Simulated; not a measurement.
An input:

Input:
```yaml
crystal:
  lattice:
    - [1.6087332368, 0.9288025673, 5.8246523977]
    - [-1.6087332368, 0.9288025673, 5.8246523977]
    - [0.0, -1.8576051346, 5.8246523977]
  atoms:
    - { symbol: Sc, position: [0.5, 0.5, 0.5] }
    - { symbol: Rh, position: [0.0, 0.0, 0.0] }
    - { symbol: N, position: [0.8957927396, 0.8957927396, 0.8957927396] }
    - { symbol: N, position: [0.1042072604, 0.1042072604, 0.1042072604] }
kpoints:
  mp_grid: { grid: [15, 15, 15] }
basis: { xc_grid: 2 }
hamiltonian:
  xc: pbesol
  pseudopotentials: { kind: paw }
scf:
  occupations: { method: gaussian, width: 0.05 }
relax:
  f_tol: 0.002
  max_steps: 60
  cell: { stress_tol: 0.015 }
output: { eigenvalues: true }
```

**Question.** How many symmetry operations and irreducible k-points will the run report?

**Answer.** 12 operations, 344 of 3375 k-points.

**Question.** With a cutoff of 420 eV, how many plane waves at Γ?

**Answer.** 1039.

It took around 4 core-minutes (rough) on shared server cores.

Space group R-3m. The start of the workflow was typed in or built on a structure type; neither database checked (COD, Materials Project) lists it. Whether it is the stable phase at ambient conditions was not checked. The PBEsol relaxation kept the symmetry of its start; its stability against distortions is not shown here. The run is not spin-polarised.

Potentials: the later of the program's two PAW sets.

The program is a plane-wave DFT code.
